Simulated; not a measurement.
# fluorite-structured CmTe2

Computed with an electronic-structure code (plane waves, PAW, 420 eV cutoff): PBEsol, scalar-relativistic, collinear spin, Γ-centred 8×8×8 mesh, 0.05 eV Gaussian smearing. The datasets are the program's generated set soft_2.

```yaml
crystal:
  lattice:
    - [0.00000, 3.65597, 3.65597]
    - [3.65597, 0.00000, 3.65597]
    - [3.65597, 3.65597, 0.00000]
  atoms:
    - { symbol: Cm, position: [0.00000, 0.00000, 0.00000] }
    - { symbol: Te, position: [0.25000, 0.25000, 0.25000] }
    - { symbol: Te, position: [0.75000, 0.75000, 0.75000] }
```

This is a trial structure made by placing the elements on a prototype's sites, so it needn't be the stable form.

Magnetic state: ferromagnetic, site spin moments Cm 6.58; Te -0.19 μB.

Question: Which orbitals carry the states at the Fermi level, and how many states are there?

Answer: Within 0.1 eV of it: Te 5p 68 %, Cm 5f 18 %, Cm 6d 12 % (shares among the projected shells). The Fermi level sits on a steep edge: the density of states is 3.2, 2.3 and 1.5 states/eV per cell at −0.1, 0 and +0.1 eV.

Density of states (tetrahedra, averaged over 0.4 eV; states/eV per cell of 3 atoms; energy in eV from the Fermi level):

```
E (eV)   DOS
 -4.85   0.1
 -4.45   0.9
 -4.05   1.0
 -3.65   1.6
 -3.25   5.6
 -2.85   4.5
 -2.45  15.4
 -2.05   3.2
 -1.65   1.8
 -1.25   2.5
 -0.85   2.5
 -0.45   3.7
 -0.05   2.8
  0.35   1.0
  0.75   0.4
  1.15   9.3
  1.55   7.8
  1.95   2.3
  2.35   2.9
  2.75   2.5
  3.15   2.0
  3.55   1.8
  3.95   1.9
```

Without a U the 5f levels of Cm lie too near the Fermi level, so their share of the states there, and what hangs on it, is overstated. These numbers lack spin–orbit coupling. The run wasn't fully tested for a lower electronic state. Site moments are of spin, integrated over atomic spheres. Only parallel moments were tried, so the real magnetic order may be another.

The run behind this (3 atoms in its input, 3 SCF iterations) took 24 s of wall time on 4 threads of Arm Neoverse N1, with a peak memory of 0.69 GiB. The command was `dft run input.yaml --threads 4 --pin off --max-ram 4096MiB --backend cpu --events-out ev --progress --plain --runs-dir out`. The host was shared with other jobs. The program was a development build.
